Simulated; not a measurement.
ZrH$_{2}$ in space group I4/mmm (No. 139; H on 4d, Zr on 2a) under volume change, plane-wave PAW PBE, shape and atoms relaxed at each volume.

```csv
V (Å³/atom),E − E(relaxed) (meV/atom),P (GPa)
8.370,35.2,14.61
8.646,___,___
8.922,___,___
9.198,0.0,0.00
9.474,3.2,-3.67
9.750,12.4,-6.84
10.026,26.6,-9.59
```

**Question.** Complete the blanks.

**Answer.** 
- 8.922, E − E(relaxed) (meV/atom): 3.6
- 8.922, P (GPa): 4.23
- 8.646, E − E(relaxed) (meV/atom): 14.9
- 8.646, P (GPa): 9.05

**Question.** What does a third-order Birch–Murnaghan fit give for V₀, B₀ and B′?

**Answer.** V₀ = 9.20 Å³/atom, B₀ = 130 GPa, B′ = 3.7.

The workflow started from an entry of the Crystallography Open Database (COD). Whether it is the stable phase at ambient conditions was not checked. The PBE relaxation kept the symmetry of its start; its stability against distortions is not shown here. No spin polarisation was allowed.

Potentials: the later of the program's two PAW sets.
